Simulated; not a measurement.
LuPd$_{3}$ (Cu3Au type, Pm-3m) under volume change, PBE (plane waves, PAW), scaled uniformly.

```
V (Å³/atom)  E − E(relaxed) (meV/atom)  P (GPa)
-----------  -------------------------  -------
15.553                            69.7    15.94
16.066                            29.1     9.66
16.579                             6.8     4.40
17.092                             0.0     0.00
17.604                             6.1    -3.69
18.117                            22.9    -6.77
18.630                            48.8    -9.34
```

### Question
What does a third-order Birch–Murnaghan fit give for V₀, B₀ and B′?

### Answer
V₀ = 17.09 Å³/atom, B₀ = 134 GPa, B′ = 4.9.

The workflow started from an entry of the Crystallography Open Database (COD). Whether it is the stable phase at ambient conditions was not checked. The PBE relaxation kept the symmetry of its start; whether a distortion lowers the energy is not shown. No spin polarisation was allowed. Scalar-relativistic: spin–orbit coupling is off unless named, which matters more the heavier the elements.

Potentials: the later of the program's two PAW sets.
